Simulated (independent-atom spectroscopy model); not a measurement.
Simulated for a thin foil from relativistic binary-encounter-Bethe cross sections with tabulated yields, Coster-Kronig feeding and branching; no absorption or detector response. Only a fixed set of main lines is modelled (Kα, Kβ; from Sc Lℓ, Lη, Lα, Lβ1-4,6,15, Lγ1-3; from Gd Mα and Mβ, which are rough), and Siegbahn partners within 80 eV are merged at their weighted mean. Lines under 0.5 % are left out. Conditions: 300 keV beam, spectrum up to 20 keV.

Q: Which composition gives this spectrum?

| energy (keV) | relative intensity |
| --- | --- |
| 0.677 | 100.0 |
| 0.884 | 2.4 |
| 0.907 | 0.85 |
| 1.012 | 42.5 |
| 1.035 | 16.6 |
| 1.107 | 2.2 |
| 3.954 | 1.6 |
| 4.331 | 0.51 |
| 4.465 | 41.4 |
| 4.827 | 18.5 |
| 4.897 | 7.3 |
| 5.157 | 6.5 |
| 5.531 | 3.0 |
| 5.804 | 1.7 |
| 8.631 | 42.3 |
| 9.572 | 5.8 |

In this model the signal per atom, relative to the largest, is 0.588 for the peak at 0.677, 1.00 for the peak at 1.012, 0.975 for the peak at 4.465.

A. BaZnF₄
B. Ba₂Zn₃F₁₀
C. Ba₂ZnF₆
D. Ba₂Zn₇F₁₈

A: A. Assignments: 0.677 F Kα1,2, 0.884 Zn Lℓ, 0.907 Zn Lη, 1.012 Zn Lα1,2, 1.035 Zn Lβ1, 1.107 Zn Lβ3,4, 3.954 Ba Lℓ, 4.331 Ba Lη, 4.465 Ba Lα1,2, 4.827 Ba Lβ1, 4.897 Ba Lβ3,4, 5.157 Ba Lβ2,15, 5.531 Ba Lγ1, 5.804 Ba Lγ2,3, 8.631 Zn Kα1,2, 9.572 Zn Kβ1,3. Intensity over signal per atom gives F 100.0/0.588 ≈ 170, Zn 42.5/1.00 ≈ 42, Ba 41.4/0.975 ≈ 42, in the ratio 4 : 1 : 1.
